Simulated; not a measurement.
ZrN:
```
ZrN
1.0
    0.00000     2.29317     2.29317
    2.29317     0.00000     2.29317
    2.29317     2.29317     0.00000
Zr N
1 1
Cartesian
  2.29317   2.29317   2.29317
  0.00000   0.00000   0.00000
```

Relaxed with r²SCAN. Special points in fractions of this cell's reciprocal vectors: Γ (0.000, 0.000, 0.000); X (0.500, 0.000, 0.500); U (0.625, 0.250, 0.625); K (0.375, 0.375, 0.750); L (0.500, 0.500, 0.500); W (0.500, 0.250, 0.750).

Problem. List the band energies nearest the Fermi level at these points for DFT-r²SCAN with spin–orbit coupling with PAW potentials.

Solution. In eV from the Fermi level; about four levels below and three above (degenerate sets whole), none deeper than 8.9 eV; points with the same levels are listed once.

| k | below | above |
|---|---|---|
| Γ | -0.36 -0.36 -0.36 -0.36 -0.29 -0.29 | 1.71 1.71 1.71 1.71 |
| X | -3.48 -3.48 -3.42 -3.42 | 3.50 3.50 4.57 4.57 |
| U | -4.80 -4.80 -0.68 -0.68 | 3.54 3.54 3.79 3.79 |
| L | -6.07 -6.07 -6.06 -6.06 | 3.14 3.14 3.19 3.19 |
| W | -5.13 -5.13 -4.98 -4.98 | 1.08 1.08 1.12 1.12 |

Space group Fm-3m (rock salt). The cell was relaxed with r²SCAN under the symmetry of its start. The run is not spin-polarised. With an odd number of electrons in the cell and no spin polarisation, the count alone makes it a metal.

Potentials: the earlier of the program's two PAW sets. The files were generated under PBE; for other functionals the program regenerates the frozen cores, and for LDA and PBEsol the local potential too.
